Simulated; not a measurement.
Al₂Au (fluorite or antifluorite type, Fm-3m), a = b = c = 5.9560 Å, α = β = γ = 90.00°; the cell used has 3 atoms.

Relaxed with LDA.

Question: Decompose the optical modes at the zone centre into irreducible representations, and say which are infrared and Raman allowed.

Answer: Point group m-3m: Γ_opt = T1u + T2g. Infrared: T1u. Raman: T2g.

Question: Assign frequencies (DFPT, LDA (plane waves, PAW)).

Answer: T1u 234, T2g 268 cm⁻¹.

The cell was relaxed with LDA under the symmetry of its start; of distortions, only those at the zone centre were tested. As this level gives no gap, phonon frequencies hold no LO–TO term and depend on the k-mesh and smearing (Fermi–Dirac, 0.1 eV here). Scalar-relativistic: spin–orbit coupling is off unless named, which matters more the heavier the elements.

Potentials: the later of the program's two PAW sets.
